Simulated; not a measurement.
The relaxed structure here is a generated cell of GaN: the first start was made by placing the elements on the sites of a structure type, and the end was not matched to a known phase here, so it may be hypothetical. Known forms of GaN include space group No. 186, 216.

A relaxed structure of GaN. Level of theory: PBE (plane waves to 420 eV, PAW, scalar-relativistic).

```xyz
4
Lattice="3.0529 0.0000 0.0000 0.0000 3.0529 0.0000 0.0000 0.0000 5.3176" Properties=species:S:1:pos:R:3 pbc="T T T"
Ga     0.0000     1.5264     0.0000
Ga     1.5264     0.0000     2.6588
N      0.0000     0.0000     1.3294
N      0.0000     0.0000     3.9882
```

**Question.** Determine the symmetry and give the standard cell with its independent sites.

**Answer.** Space group P4₂/mmc (No. 131); a = b = 3.0529 Å, c = 5.3176 Å, α = β = γ = 90.00°

| atom | site | symmetry | x | y | z |
|---|---|---|---|---|---|
| Ga | 2c | mmm. | 0.0000 | 0.5000 | 0.0000 |
| N | 2e | -4m2 | 0.0000 | 0.0000 | 0.2500 |

**Question.** Give the shortest distances between elements (the closest pairs, up to four, under 3.6 Å).

**Answer.** Ga–N 2.02 Å; N–N 2.66 Å; Ga–Ga 3.05 Å.

* **Volume per atom**: 12.39 Å³
* **Density**: 5.61 g/cm³
* **Band gap**: no gap (metallic)
* **Density of states at the Fermi level**: about 0.29 states/eV/atom (0.05 eV Fermi–Dirac broadening, 15×15×9 k-mesh)

No spin polarisation in the result.

The run could not lose the symmetry of its start, so the end can be a saddle point.

All atoms sit on sites fixed by symmetry, so only the cell could relax.
